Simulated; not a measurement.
C:
```cif
data_C3
_chemical_formula_sum 'C3'
_space_group_name_H-M_alt 'P 1'
_space_group_IT_number 1
_cell_length_a 2.59235
_cell_length_b 2.59235
_cell_length_c 2.78298
_cell_angle_alpha 90.000
_cell_angle_beta 90.000
_cell_angle_gamma 120.000
loop_
_space_group_symop_operation_xyz
  'x, y, z'
loop_
_atom_site_label
_atom_site_type_symbol
_atom_site_fract_x
_atom_site_fract_y
_atom_site_fract_z
_atom_site_occupancy
C1 C 0.50000 0.00000 0.00000 1
C2 C 0.00000 0.50000 0.66667 1
C3 C 0.50000 0.50000 0.33333 1
```

Relaxed with PBEsol. PBEsol in a plane-wave PAW code gives a gap of 1.77 eV.

**Question.** What gap does HSE06 give on the same cell (PAW)?

**Answer.** 2.89 eV, 1.12 eV more. The hybrid was solved on a coarser mesh and at special points; its gap is the smallest among all of these.

| k | v1 PBEsol | c1 PBEsol | v1 HSE06 | c1 HSE06 |
|---|---|---|---|---|
| Γ | -1.96 | 6.87 | ? | ? |
| A | 0.00 | 4.88 | ? | ? |
| K | -3.52 | 4.87 | ? | ? |
| M | -4.32 | 1.77 | -4.72 | 2.89 |
| L | -3.47 | 2.58 | ? | ? |

**Question.** Top valence (v1) and lowest conduction level (c1) in eV from each method's valence maximum (which need not be a listed point): supply the withheld HSE06 values.

**Answer.** 
- A, v1 HSE06: 0.00
- A, c1 HSE06: 6.22
- L, v1 HSE06: -3.86
- L, c1 HSE06: 3.71
- K, v1 HSE06: -3.87
- K, c1 HSE06: 6.11
- Γ, v1 HSE06: -2.20
- Γ, c1 HSE06: 8.17

Cost on shared cores: the PBEsol run (SCF on a 12×12×10 mesh, then bands and DOS) about 10 core-seconds (a rough figure), the HSE06 run (SCF on 9×9×7, then a few points) around 90 core-seconds (rough); the tasks are unlike.

Space group P6_222. The start of the workflow was typed in or built on a structure type; neither database checked (COD, Materials Project) lists it. It is not the phase usual at ambient conditions (space group No. 194, 227). Symmetry was held in the PBEsol relaxation; phonons on a q-mesh show no instability.

Potentials: the earlier of the program's two PAW sets. The files were generated under PBE; for other functionals the program regenerates the frozen cores, and for LDA and PBEsol the local potential too.
